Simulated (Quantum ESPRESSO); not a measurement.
pw.x input (Quantum ESPRESSO 7.5; PBEsol, PseudoDojo standard norm-conserving files, scalar-relativistic):

```
&CONTROL
  calculation = 'scf'
  pseudo_dir = './pseudo'
  outdir = './out'
  tprnfor = .true.
  tstress = .true.
/
&SYSTEM
  ibrav = 0
  nat = 8
  ntyp = 3
  ecutwfc = 110.0
  ecutrho = 440.0
  occupations = 'smearing'
  smearing = 'fd'
  degauss = 0.002
  nbnd = 14
/
&ELECTRONS
  conv_thr = 8e-10
/
ATOMIC_SPECIES
H 1.0080 H.upf
Al 26.9815 Al.upf
La 138.9055 La.upf
CELL_PARAMETERS angstrom
  3.257999885000   1.881007111000   2.097130000000
 -3.257999885000   1.881007111000   2.097130000000
  0.000000000000  -3.762014221000   2.097130000000
ATOMIC_POSITIONS crystal
H   0.939950000000   0.291830000000   0.291830000000
H   0.060050000000   0.708170000000   0.708170000000
H   0.291830000000   0.939950000000   0.291830000000
H   0.708170000000   0.060050000000   0.708170000000
H   0.291830000000   0.291830000000   0.939950000000
H   0.708170000000   0.708170000000   0.060050000000
Al   0.000000000000   0.000000000000   0.000000000000
La   0.500000000000   0.500000000000   0.500000000000
K_POINTS automatic
6 6 6 0 0 0
```

End of the output:

```
     total energy              =     -81.97180690 Ry
     estimated scf accuracy    <       0.00000004 Ry
     total energy              =     -81.97180843 Ry
     estimated scf accuracy    <       0.00000033 Ry
     total energy              =     -81.97180853 Ry
     estimated scf accuracy    <       0.00000002 Ry
[...]
     the Fermi energy is     6.3569 ev
!    total energy              =     -81.97180854 Ry
     estimated scf accuracy    <          1.2E-10 Ry
     smearing contrib. (-TS)   =      -0.00000000 Ry
     internal energy E=F+TS    =     -81.97180854 Ry
     The total energy is F=E-TS. E is the sum of the following terms:
     one-electron contribution =      -5.90373570 Ry
     hartree contribution      =      10.10057861 Ry
     xc contribution           =     -23.05973548 Ry
     ewald contribution        =     -63.10891597 Ry
     convergence has been achieved in  10 iterations
     Forces acting on atoms (cartesian axes, Ry/au):
     atom    1 type  1   force =    -0.00575812   -0.00332445    0.00629124
     atom    2 type  1   force =     0.00575812    0.00332445   -0.00629124
     atom    3 type  1   force =     0.00575812   -0.00332445    0.00629124
     atom    4 type  1   force =    -0.00575812    0.00332445   -0.00629124
     atom    5 type  1   force =     0.00000000    0.00664890    0.00629124
     atom    6 type  1   force =     0.00000000   -0.00664890   -0.00629124
     atom    7 type  2   force =     0.00000000   -0.00000000    0.00000000
     atom    8 type  3   force =    -0.00000000   -0.00000000   -0.00000000
     Total force =     0.022422     Total SCF correction =     0.000005
     Computing stress (Cartesian axis) and pressure
          total   stress  (Ry/bohr**3)                   (kbar)     P=      -13.00
  -0.00009360   0.00000000   0.00000000          -13.77        0.00        0.00
   0.00000000  -0.00009360   0.00000000            0.00      -13.77        0.00
   0.00000000   0.00000000  -0.00007784            0.00        0.00      -11.45
```
In a gapped system the printed Fermi energy is only some level inside the gap.

Geometry of the Materials Project entry, not relaxed at this level.
